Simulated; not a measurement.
A run. Input:

Input:
```yaml
crystal:
  lattice:
    - [0.0, 3.8247024054, 3.8247024054]
    - [3.8247024054, 0.0, 3.8247024054]
    - [3.8247024054, 3.8247024054, 0.0]
  atoms:
    - { symbol: Na, position: [0.0, 0.0, 0.0] }
    - { symbol: Na, position: [0.25, 0.25, 0.25] }
kpoints:
  mp_grid: { grid: [9, 9, 9] }
  band_path:
    path:
      - [[0.0, 0.0, 0.0], [0.5, 0.0, 0.5], [0.625, 0.25, 0.625]]  # Γ-X-U
      - [[0.375, 0.375, 0.75], [0.0, 0.0, 0.0], [0.5, 0.5, 0.5], [0.5, 0.25, 0.75], [0.5, 0.0, 0.5]]  # K-Γ-L-W-X
    npoints: 18
hamiltonian:
  xc: r2scan
  pseudopotentials: { kind: paw }
scf:
  n_extra_bands: 8
  convergence: { dr2_threshold: 0.0000000001 }
  occupations: { method: gaussian, width: 0.1 }
checkpoint: { write: metal.run }
output:
  forces: true
  stress: true
  eigenvalues: true
  cutoff_correction: 700 eV
  dos:
    e_range: [-15.0, 12.0]
    de: 0.05
    nscf_kmesh: { grid: [14, 14, 14] }
    projected: { site_lists: { cell: [Na] } }
```

Output (shortened):

```
Pseudopotential: Na, paw, valence charge 9
Functional definition: r2SCAN
Crystal: 2 atoms, lattice volume = 111.898 Å³
Basis set: ecut = 500 eV, 2741 PW (Γ), exchange–correlation on 160×160×160 points (64 copies of the dense FFT grid, shifted against one another)
Bands: 17, of which v1, the nominal top of the filled ones, is band 9 counted from 1 (8 counted from 0)
Symmetry: 48 space group operations
Space group: Fd-3m (ITA 227), of the structure as read, at distance tolerance 4.8e-5 Å
k-points: 35 of 729
SCF iter   1: F=—  HF=-2976.464782 eV  |F-HF|=—  |Δ(HF+E_count)|=         —  Δρ=5.68e-3  dr2=1.59e-2  dr2_τ=2.17e-4  ethr=1.77e-3  ⟨swp⟩=4.4  Hψ=2711  notcnv=0  defer=20
preconditioner: auto → Kerker (q_TF=auto, 2.012 Å⁻¹)
SCF iter   2: F=—  HF=-2976.455365 eV  |F-HF|=—  |Δ(HF+E_count)|=   9.42e-3  Δρ=1.78e-3  dr2=1.80e-3  dr2_τ=5.25e-4  ethr=8.84e-5  ⟨swp⟩=2.0  Hψ=1384  notcnv=0  defer=86
SCF iter   3: F=—  HF=-2976.455698 eV  |F-HF|=—  |Δ(HF+E_count)|=   3.32e-4  Δρ=4.07e-4  dr2=8.84e-5  dr2_τ=2.56e-5  ethr=9.98e-6  ⟨swp⟩=2.0  Hψ=825  notcnv=0  defer=86
SCF iter   4: F=—  HF=-2976.455864 eV  |F-HF|=—  |Δ(HF+E_count)|=   1.66e-4  Δρ=3.55e-5  dr2=1.48e-6  dr2_τ=1.57e-7  ethr=4.91e-7  ⟨swp⟩=3.0  Hψ=830  notcnv=0  defer=86
SCF iter   5: F=—  HF=-2976.455871 eV  |F-HF|=—  |Δ(HF+E_count)|=   6.76e-6  Δρ=1.08e-5  dr2=3.08e-7  dr2_τ=2.20e-9  ethr=8.22e-9  ⟨swp⟩=2.0  Hψ=760  notcnv=0  defer=86
SCF iter   6: F=—  HF=-2976.455872 eV  |F-HF|=—  |Δ(HF+E_count)|=   1.02e-6  Δρ=4.35e-6  dr2=6.53e-8  dr2_τ=6.55e-10  ethr=1.71e-9  ⟨swp⟩=3.0  Hψ=784  notcnv=0  defer=86
SCF iter   7: F=—  HF=-2976.455872 eV  |F-HF|=—  |Δ(HF+E_count)|=   1.56e-7  Δρ=2.19e-6  dr2=1.47e-8  dr2_τ=2.84e-11  ethr=3.63e-10  ⟨swp⟩=2.0  Hψ=550  notcnv=0  defer=86
SCF iter   8: F=—  HF=-2976.455872 eV  |F-HF|=—  |Δ(HF+E_count)|=   9.43e-9  Δρ=9.99e-7  dr2=1.58e-9  dr2_τ=2.89e-11  ethr=8.17e-11  ⟨swp⟩=2.3  Hψ=744  notcnv=0  defer=86
SCF iter  10: F=-2976.455872 eV  HF=-2976.455872 eV  |F-HF|=7.73e-12  |Δ(HF+E_count)|=  1.15e-10  Δρ=2.23e-8  dr2=5.33e-13  dr2_τ=6.59e-15  ethr=1.00e-12  ⟨swp⟩=8.4  Hψ=2149  notcnv=0
SCF 1 converged in 10 iterations: F = -2976.455872 eV  dr2 = 5.33e-13
NSCF: frozen V_eff on 110 k-points
NSCF: frozen V_eff on 104 k-points
SCF converged after 10 iterations
Free energy (F): -2976.455872 eV
Harris-Foulkes:  -2976.455872 eV  (|F-HF|=7.73e-12)
Internal energy: -2976.451304 eV  (E = F + TS)
E sigma→0 (E₀):  -2976.453588 eV
Entropy (-TS):   -0.004567 eV (-2.284 meV/atom)
Estimated correction to a cutoff of 700 eV: -0.000780 eV
Fermi energy:    0.339534 eV
--- Per-component energies (eV) ---
  E_band       = -538.513922
  E_kinetic    = 239.537095
  E_local      = -3233.380379  (includes V_loc(G=0)·N_el)
  E_nonlocal   = 231.772167
  E_hartree    = 1213.160436
  E_xc         = -70.543417
  E_vxc        = -106.448531  (∫ρ·V_xc dr)
  E_paw        = -535.572721  (= ΣΔE_a)
  E_vpaw       = -106.092681  (= ΣTr[D̂ρ^β])
  E_aug_tail   = -0.000001  (compensation charges beyond the density's cutoff)
  E_vtau       = 9.777527  (kinetic-family band-sum trace: ∫τ·v_τ [+ j·A + Jᵃ·Aᵃ] dr)
  E_ewald      = -821.371951
  E_core_change = -0.052535  (= ΣΔE_core)
  E_smearing   = -0.004567  (= −TS)
  E_closure    =  0.000000  (closes the sum)
  Σ components = -2976.455872   (vs F -2976.455872, Δ=0.00e0)
  [band-id]    e_kinetic+e_local+e_nonlocal+2·e_hartree+e_vxc+e_vpaw+e_augmentation_tail+e_vtau = -538.513930   (vs E_band -538.513922, Δ=-8.15e-6)
--- Forces (eV/Å), atoms counted from 1 ---
  atom   1  Na     0.00000000     0.00000000     0.00000000
  atom   2  Na     0.00000000     0.00000000     0.00000000
  max |Σ_I F_I| component: 2.89e-18 eV/Å
--- Stress (GPa, compression-positive) ---
        0.002360       0.000000       0.000000
        0.000000       0.002360       0.000000
        0.000000       0.000000       0.002360
  P = ⅓ Tr σ = 0.0024 GPa (0.024 kbar)
--- Band table (eV; the first three rows and the last of 35) ---
  k-point 0: bands = ["-55.7555", "-55.7492", "-26.1776", "-26.1776", "-26.1776", "-26.1465", "-26.1465", "-26.1465", "-2.3963", "5.1714", "5.1714", "5.1714", "5.5055", "5.5055", "5.5055", "7.7542", "7.7542"]
  k-point 1: bands = ["-55.7553", "-55.7494", "-26.1780", "-26.1780", "-26.1775", "-26.1468", "-26.1461", "-26.1461", "-2.2912", "4.0037", "4.8347", "4.8347", "5.9612", "5.9648", "5.9648", "7.2314", "7.2314"]
  k-point 2: bands = ["-55.7550", "-55.7498", "-26.1791", "-26.1791", "-26.1773", "-26.1473", "-26.1452", "-26.1452", "-1.9776", "2.6121", "4.5375", "4.5375", "5.9382", "6.0831", "6.0831", "7.1878", "7.1878"]
  k-point 34: bands = ["-55.7528", "-55.7519", "-26.1846", "-26.1838", "-26.1652", "-26.1596", "-26.1407", "-26.1401", "0.3016", "1.1259", "1.3903", "1.7696", "6.0128", "6.1278", "6.6640", "7.6837", "10.2366"]
```

Cost: very roughly 40 core-seconds on shared cores.

The start of the workflow was typed in or built on a structure type; neither database checked (COD, Materials Project) lists it. It is not the phase usual at ambient conditions (space group No. 229). The cell was relaxed with r²SCAN under the symmetry of its start. At this level the phase is mechanically unstable.

Potentials: the later of the program's two PAW sets.

The program is a plane-wave DFT code.
